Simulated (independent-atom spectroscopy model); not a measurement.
## X-ray reflectivity of In₂O₃ / GaN

Model calculation of the specular X-ray reflectivity by Parratt recursion with Névot-Croce roughness and Henke factors; no beam divergence or background; θ is the grazing angle of incidence, not 2θ. Photon energy 8047.8 eV; layers from the top.

| layer | density (g/cm³) | thickness (nm) | roughness of its top (nm) |
| --- | --- | --- | --- |
| In₂O₃ | 6.65 | 2.86 | 0.15 |
| GaN | 6.15 | substrate | 0.95 |

(θ (°), log₁₀ R): (0.100, -0.02), (0.150, -0.03), (0.200, -0.04), (0.250, -0.05), (0.300, -0.08), (0.350, -0.53), (0.400, -1.06), (0.450, -1.37), (0.500, -1.61), (0.550, -1.81), (0.600, -1.97), (0.650, -2.13), (0.700, -2.26), (0.750, -2.39), (0.800, -2.51), (0.850, -2.63), (0.900, -2.73), (0.950, -2.84), (1.000, -2.94), (1.050, -3.04), (1.100, -3.13), (1.150, -3.22), (1.200, -3.31), (1.250, -3.39), (1.300, -3.47), (1.350, -3.54), (1.400, -3.62), (1.450, -3.68), (1.500, -3.75), (1.550, -3.81), (1.600, -3.87), (1.650, -3.93), (1.700, -3.98), (1.750, -4.04), (1.800, -4.09), (1.850, -4.14), (1.900, -4.19), (1.950, -4.24), (2.000, -4.29), (2.050, -4.33), (2.100, -4.38), (2.150, -4.43), (2.200, -4.47), (2.250, -4.51), (2.300, -4.56), (2.350, -4.60), (2.400, -4.64), (2.450, -4.68), (2.500, -4.72), (2.550, -4.76)

The reflectivity stays below one half from 0.35° on. Away from its ends the grid shows no minima deeper than 0.02 in log₁₀ R, and log₁₀ R is -4.8 at 2.55°.
